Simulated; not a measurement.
EuMn2Sb2:
```xyz
5
Lattice="4.5035 0.0000 0.0000 -2.2518 3.9002 0.0000 0.0000 0.0000 7.6155" Properties=species:S:1:pos:R:3 pbc="T T T"
Sb     0.0000     2.6001     1.9690
Sb     2.2518     1.3001     5.6465
Mn     0.0000     2.6001     4.7384
Mn     2.2518     1.3001     2.8771
Eu     0.0000     0.0000     0.0000
```
Starting moments (μB, in the order of the atoms Sb Sb Mn Mn Eu): 0.0 0.0 4.2 4.2 7.2.

Relaxed with PBE. Special points in fractions of this cell's reciprocal vectors: Γ (0.000, 0.000, 0.000); M (0.500, 0.000, 0.000); K (0.333, 0.333, 0.000); A (0.000, 0.000, 0.500); L (0.500, 0.000, 0.500); H (0.333, 0.333, 0.500).

### Question
List the band energies nearest the Fermi level at these points for PBE (plane waves, PAW).

### Answer
In eV from the Fermi level; about four levels below and three above (degenerate sets whole), none deeper than 8.9 eV; points with the same levels are listed once.

```csv
k,below,above
Γ ↑,-0.34 -0.33 -0.33 -0.30,1.09 1.20 1.37 1.37
M ↑,-0.33 -0.31 -0.27 -0.22,1.24 2.87 3.20
K ↑,-0.32 -0.31 -0.31 -0.28,2.40 3.07 3.07
A ↑,-0.30 -0.28 -0.23 -0.23,0.62 0.62 1.68
L ↑,-0.36 -0.36 -0.33 -0.32 -0.30,0.17 0.32 0.85
H ↑,-0.34 -0.30 -0.27 -0.27,2.06 2.06 2.84
Γ ↓,-1.96 -1.96 -1.74 -1.74 -1.65,0.14 0.14 0.91
M ↓,-2.33 -2.03 -1.80 -0.42,0.13 0.27 0.66
K ↓,-2.34 -2.15 -2.15 -0.30,0.19 0.49 0.49
A ↓,-2.07 -2.07 -1.61 -1.61,0.30 0.30 0.91 0.91
L ↓,-2.07 -1.91 -1.76 -0.05,0.08 0.08 0.46
H ↓,-2.83 -1.98 -1.98 -0.19,0.24 0.24 0.24
```

Space group P-3m1. The workflow started from an entry of the Crystallography Open Database (COD). Whether it is the stable phase at ambient conditions was not checked. The PBE relaxation kept the symmetry of its start; its stability against distortions is not shown here. Magnetic state: ferromagnetic, chosen from 2 collinear starts compared on coarse meshes (ties went to the first, and starts can fall back to one state), not a proven ground state. Both starts had the two Mn moments parallel; antiparallel Mn moments, the usual order in manganese pnictides of this structure type, were not tried, and would change these levels strongly. The 4f shell is in the valence, and the state reached may lie above the lowest one. The program gave a warning on the electronic state, which may not be the lowest. No Hubbard U is applied. Spin–orbit coupling is left out wherever it is not named.

Potentials: the later of the program's two PAW sets.
